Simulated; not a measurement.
LaNiO3:
```cif
data_La2Ni2O6
_chemical_formula_sum 'La2 Ni2 O6'
_space_group_name_H-M_alt 'P 1'
_space_group_IT_number 1
_cell_length_a 5.40344
_cell_length_b 5.40344
_cell_length_c 5.40344
_cell_angle_alpha 61.252
_cell_angle_beta 61.252
_cell_angle_gamma 61.252
loop_
_space_group_symop_operation_xyz
  'x, y, z'
loop_
_atom_site_label
_atom_site_type_symbol
_atom_site_fract_x
_atom_site_fract_y
_atom_site_fract_z
_atom_site_occupancy
La1 La 0.25000 0.25000 0.25000 1
La2 La 0.75000 0.75000 0.75000 1
Ni1 Ni 0.00000 0.00000 0.00000 1
Ni2 Ni 0.50000 0.50000 0.50000 1
O1 O 0.80733 0.25000 0.69267 1
O2 O 0.19267 0.75000 0.30733 1
O3 O 0.69267 0.80733 0.25000 1
O4 O 0.30733 0.19267 0.75000 1
O5 O 0.25000 0.69267 0.80733 1
O6 O 0.75000 0.30733 0.19267 1
```
The run is spin-polarised; directions of the spins, atom by atom: 0 0 ↑ ↑ 0 0 0 0 0 0.

Relaxed with PBE.

Question: Which orbitals make up the states near the Fermi level in PBE in a plane-wave PAW code?

Answer: Within 0.5 eV of the Fermi level: Ni 3d 59 %, O 2p 34 %. Projections are on Löwdin-orthogonalised atomic valence shells; empty p or d shells of many metals are not among them.

Question: Tabulate the density of states.

Answer: States/eV per cell of 10 atoms, in 0.25 eV bins, energy from the Fermi level.

| E (eV) | total | O 2p | La 4f | Ni 3d |
|---|---|---|---|---|
| -7.85 | 0.00 | 0.00 | 0.00 | 0.00 |
| -7.60 | 0.00 | 0.00 | 0.00 | 0.00 |
| -7.35 | 0.00 | 0.00 | 0.00 | 0.00 |
| -7.10 | 0.10 | 0.08 | 0.00 | 0.00 |
| -6.85 | 0.55 | 0.41 | 0.01 | 0.01 |
| -6.60 | 1.31 | 0.97 | 0.02 | 0.06 |
| -6.35 | 3.46 | 2.40 | 0.02 | 0.38 |
| -6.10 | 4.32 | 2.93 | 0.02 | 0.62 |
| -5.85 | 3.20 | 2.15 | 0.02 | 0.54 |
| -5.60 | 1.67 | 1.15 | 0.01 | 0.25 |
| -5.35 | 5.30 | 2.83 | 0.02 | 2.07 |
| -5.10 | 10.49 | 5.95 | 0.04 | 3.75 |
| -4.85 | 14.42 | 9.71 | 0.06 | 3.09 |
| -4.60 | 11.24 | 8.08 | 0.09 | 1.83 |
| -4.35 | 5.74 | 3.44 | 0.04 | 1.57 |
| -4.10 | 10.86 | 5.95 | 0.06 | 3.56 |
| -3.85 | 7.05 | 3.97 | 0.07 | 2.20 |
| -3.60 | 5.64 | 3.31 | 0.08 | 1.71 |
| -3.35 | 4.82 | 3.00 | 0.07 | 1.25 |
| -3.10 | 4.73 | 3.15 | 0.08 | 0.97 |
| -2.85 | 6.11 | 4.11 | 0.11 | 1.31 |
| -2.60 | 7.25 | 4.96 | 0.15 | 1.54 |
| -2.35 | 11.55 | 8.39 | 0.24 | 2.02 |
| -2.10 | 10.12 | 7.67 | 0.25 | 1.45 |
| -1.85 | 6.81 | 5.19 | 0.12 | 1.00 |
| -1.60 | 9.41 | 6.65 | 0.12 | 2.02 |
| -1.35 | 7.12 | 2.99 | 0.07 | 3.73 |
| -1.10 | 13.23 | 4.23 | 0.11 | 8.30 |
| -0.85 | 16.60 | 5.31 | 0.12 | 10.41 |
| -0.60 | 11.17 | 3.74 | 0.08 | 6.86 |
| -0.35 | 2.68 | 0.97 | 0.02 | 1.52 |
| -0.10 | 3.32 | 1.01 | 0.01 | 2.07 |
| 0.15 | 3.47 | 1.11 | 0.02 | 2.09 |
| 0.40 | 2.51 | 0.91 | 0.01 | 1.41 |
| 0.65 | 2.62 | 1.02 | 0.02 | 1.40 |
| 0.90 | 2.49 | 1.03 | 0.03 | 1.28 |
| 1.15 | 2.63 | 1.10 | 0.03 | 1.35 |
| 1.40 | 2.67 | 1.18 | 0.04 | 1.31 |
| 1.65 | 2.34 | 1.09 | 0.04 | 1.12 |
| 1.90 | 2.37 | 1.15 | 0.04 | 1.11 |
| 2.15 | 1.55 | 0.75 | 0.03 | 0.73 |
| 2.40 | 1.07 | 0.52 | 0.02 | 0.50 |
| 2.65 | 0.00 | 0.00 | 0.00 | 0.00 |
| 2.90 | 0.00 | 0.00 | 0.00 | 0.00 |
| 3.15 | 0.00 | 0.00 | 0.00 | 0.00 |
| 3.40 | 0.60 | 0.02 | 0.28 | 0.00 |
| 3.65 | 27.42 | 0.41 | 25.05 | 0.07 |
| 3.90 | 54.64 | 0.63 | 52.54 | 0.10 |
| 4.15 | 29.34 | 0.89 | 27.73 | 0.02 |
| 4.40 | 0.21 | 0.02 | 0.12 | 0.00 |
| 4.65 | 1.23 | 0.11 | 0.51 | 0.00 |

Space group R-3c. The first step of the workflow began from a Materials Project structure, measured or hypothetical; the Crystallography Open Database files this formula in space group No. 167, but the cells were not matched. Whether it is the stable phase at ambient conditions was not checked. The cell was relaxed with PBE under the symmetry of its start; whether a distortion lowers the energy is not shown. Spin order of the final state: ferromagnetic, the only order run, not a proven ground state. No Hubbard U is applied. The compound may be a true metal, but semilocal functionals without U, or a wrong spin order, can also close a gap. Spin–orbit coupling is left out wherever it is not named.

Potentials: the later of the program's two PAW sets.
